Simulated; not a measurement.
C2H:
```xyz
6
Lattice="2.5176 0.0000 0.0000 -1.2588 2.1803 0.0000 0.0000 0.0000 36.0000" Properties=species:S:1:pos:R:3 pbc="T T F"
C      1.2588     0.7268    16.7376
C      0.0000     0.0000    17.2237
C      0.0000     0.0000    18.7763
C      0.0000     1.4535    19.2624
H      1.2588     0.7268    15.6357
H      0.0000     1.4535    20.3643
```
The layer is periodic in x and y and isolated along z.

In-plane strain on the r²SCAN+D4-relaxed layer, atoms relaxed; the unnamed program at the r²SCAN+D4 level (PAW). Band edges on the k-mesh, from the upper vacuum level. Strained cells keep their symmetry and size, so buckling under compression is not allowed; words on stability below refer to the unstrained layer.

```tsv
strain x / y (%)	ΔE (meV/atom)	tension xx (N/m)	tension yy (N/m)	thickness (Å)	VBM (eV)	CBM (eV)
-4 / -4	55.5	-26.56	-26.56	4.75	-3.68	-0.89
-2 / -2	13.2	-12.08	-12.08	4.74	-3.94	-0.78
-1 / 0	1.5	-5.29	-0.37	4.73	-4.05	-0.70
0 / 0	0.0	0.01	0.01	4.73	-4.15	-0.68
1 / 0	1.4	4.97	0.36	4.73	-4.15	-0.65
2 / 2	11.9	9.99	9.99	4.72	-4.31	-0.59
4 / 4	45.4	18.15	18.15	4.71	-4.43	-0.50
```

Space group P-3m1 (diamond (111) sheet of 2 bilayers). The layer was typed in or built on a layer type; whether it exists free-standing was not checked. The r²SCAN+D4 relaxation kept the symmetry of its start; its stability against distortions is not shown here.

Potentials: the later of the program's two PAW sets.

Edges and masses are those of Kohn–Sham bands, whose gap is no quasiparticle gap.
